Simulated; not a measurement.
A starting guess for As:

```yaml
crystal:
  lattice:
    - [1.87819, 1.08437, 3.51474]
    - [-1.87819, 1.08437, 3.51474]
    - [0.00000, -2.16875, 3.51474]
  atoms:
    - { symbol: As, position: [0.22600, 0.22600, 0.22600] }
    - { symbol: As, position: [0.77400, 0.77400, 0.77400] }
```

Problem. What pressure and largest force component does plane-wave PAW LDA find here?

Solution. -1.1 GPa and 0.26 eV/Å.

Problem. Cell and atoms are relaxed under the start's symmetry. What changes?

Solution. The volume shrinks by 5.0 % and the energy changes by -12 meV/atom; space group R-3m. Structure at the end of this first relaxation, on a coarse k-mesh:
```yaml
crystal:
  lattice:
    - [1.88303, 1.08717, 3.32224]
    - [-1.88303, 1.08717, 3.32224]
    - [0.00000, -2.17434, 3.32224]
  atoms:
    - { symbol: As, position: [0.23011, 0.23011, 0.23011] }
    - { symbol: As, position: [0.76989, 0.76989, 0.76989] }
```

The cell was relaxed with LDA under the symmetry of its start.

Potentials: the earlier of the program's two PAW sets. The files were generated under PBE; for other functionals the program regenerates the frozen cores, and for LDA and PBEsol the local potential too.
